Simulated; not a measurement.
**What a strained InSe layer does to its nuclei**

Cell: a COD entry, ions relaxed with PBE at fixed cell.

```xyz
8
Lattice="4.0500 0.0000 0.0000 -2.0250 3.5074 0.0000 0.0000 0.0000 16.9300" Properties=species:S:1:pos:R:3 pbc="T T T"
In    0.0000    2.3383    2.8322
In    2.0250    1.1691   11.2972
In    0.0000    2.3383    5.6328
In    2.0250    1.1691   14.0978
Se    0.0000    2.3383   10.0191
Se    2.0250    1.1691    1.5541
Se    0.0000    2.3383   15.3759
Se    2.0250    1.1691    6.9109
```

Atoms are numbered from 1 in the order listed; like atoms form one site, named after its first atom.

All values are calculated (DFT, PBE, plane waves and PAW, scalar-relativistic, 420 eV cutoff, Γ-centred 13×13×3 k-points, Fermi–Dirac smearing 0.05 eV), not measured.

The cell is stretched along z (the third Cartesian axis of the run's cell), x and y held, and the ions relax again each time.

| strain along z (%) | In: V along z (10²¹ V/m²) | Se: V along z (10²¹ V/m²) |
| --- | --- | --- |
| -3 | -10.97 | -7.26 |
| -2 | -10.90 | -7.17 |
| -1 | -10.88 | -7.12 |
| 0 | -10.80 | -7.06 |
| +1 | -10.78 | -6.98 |
| +2 | ? | ? |
| +3 | -10.70 | -6.92 |

Problem. Estimate the row at +2 % from the others.

Solution. In: -10.72; Se: -6.92. Worked for In: a straight line through the other 6 rows has a slope of 0.044 × 10²¹ V/m² per per cent of strain and gives -10.73 at +2 %, against -10.72 from the run; over all rows the step per per cent runs from 0.072 at the compressed end to 0.026 at the stretched end, so the response isn't a straight line. For ¹¹⁵In that is 0.82 MHz of C_Q per per cent. Worked for Se: a straight line through the other 6 rows has a slope of 0.056 × 10²¹ V/m² per per cent of strain and gives -6.96 at +2 %, against -6.92 from the run; over all rows the step per per cent runs from 0.091 at the compressed end to -0.004 at the stretched end, so the response isn't a straight line.

Without spin–orbit coupling (the program notes it for In) the gradients can shift by some per cent, and by up to a factor of two, as the program warns. With a gap of 0.4 eV under a smearing of 0.05 eV the band edges are partly filled, so small gradients can hang on the smearing and the k-mesh.

Run times: 7 timed runs behind this (inputs of 8 atoms) took 73 s to 1.7 min of wall time each (median 83 s), on one thread of Intel Xeon 6975P-C (Granite Rapids). Launch command: `dft run input.yaml --threads 1 --pin off --max-ram 3072MiB --backend cpu --events-out ev --progress --plain --runs-dir out`. The hosts were shared, so the times are rough. The program was a development build.
